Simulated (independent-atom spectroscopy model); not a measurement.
**Core-loss edges of LiPS₃**

Material: LiPS₃, density 2.155 g/cm³ (from a cell in the Crystallography Open Database). Calculated core-loss signals from Born partial cross sections, each subshell integrated from its own tabulated edge; fine structure, white lines and giant resonances are missing. The tabulated P 2p energy lies about 5 eV above that of elemental phosphorus, near the values of phosphates. Listed are K, p, d and f edges from 35 to 3200 eV; where a pair is split by more than 0.35 of the window only the lower edge is given, and overlap of windows is ignored.

Conditions: 100 keV beam, collection semi-angle 20 mrad, window 200 eV.

```
edge (eV)  assignment  relative intensity  cross section (b)
       55        Li K                41.3             111000
      135      P L2,3                43.8             118000
      162      S L2,3               100.0              89600
     2146         P K               0.037               99.6
     2472         S K               0.071               64.1
```
